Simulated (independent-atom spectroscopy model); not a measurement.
# Electron backscattering and penetration of NaEuHf₂O₆

Material: NaEuHf₂O₆, density 7.813 g/cm³ (from a DFT-relaxed cell). Monte Carlo simulation with 6000 electron tracks, free-atom Dirac elastic cross sections and the Joy-Luo stopping power; no straggling, secondaries or channelling.

Beam tilt 30° from the normal.

```
beam (keV)  backscatter coefficient  mean exit energy / beam energy  depth holding 99 % of tracks (nm)  median deposition depth (nm)  radius holding 90 % of exits (nm)
         7                     0.42                            0.74                                230                            66                                120
        10                     0.43                            0.75                                410                           110                                210
        25                     0.44                            0.76                               1700                           490                                940
```

Run: 1.3 s of CPU time on 1 thread of Intel(R) Xeon(R) Processor @ 2.60GHz (shared host), peak memory 0.87 GiB.
